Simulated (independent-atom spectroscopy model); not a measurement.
X-ray reflectivity of WO₃ / SiO₂

Simulated: specular X-ray reflectivity by Parratt recursion with Névot-Croce roughness and Henke factors; no beam divergence or background; θ is the grazing angle of incidence, not 2θ. Photon energy 6930.3 eV; layers from the top.

| layer | density (g/cm³) | thickness (nm) | roughness of its top (nm) |
| --- | --- | --- | --- |
| WO₃ | 6.9 | 2.05 | 0.68 |
| SiO₂ | 2.2 | substrate | 0.68 |

(θ (°), log₁₀ R): (0.100, -0.02), (0.150, -0.03), (0.200, -0.05), (0.250, -0.15), (0.300, -0.81), (0.350, -1.09), (0.400, -1.29), (0.450, -1.45), (0.500, -1.59), (0.550, -1.72), (0.600, -1.84), (0.650, -1.95), (0.700, -2.06), (0.750, -2.16), (0.800, -2.27), (0.850, -2.37), (0.900, -2.47), (0.950, -2.57), (1.000, -2.66), (1.050, -2.76), (1.100, -2.87), (1.150, -2.97), (1.200, -3.07), (1.250, -3.18), (1.300, -3.28), (1.350, -3.39), (1.400, -3.50), (1.450, -3.62), (1.500, -3.73), (1.550, -3.85), (1.600, -3.97), (1.650, -4.10), (1.700, -4.23), (1.750, -4.36), (1.800, -4.50), (1.850, -4.64), (1.900, -4.79), (1.950, -4.94), (2.000, -5.10), (2.050, -5.27)

The reflectivity stays below one half from 0.3° on. Away from its ends the grid shows no minima deeper than 0.02 in log₁₀ R, and log₁₀ R is -5.3 at 2.05°.
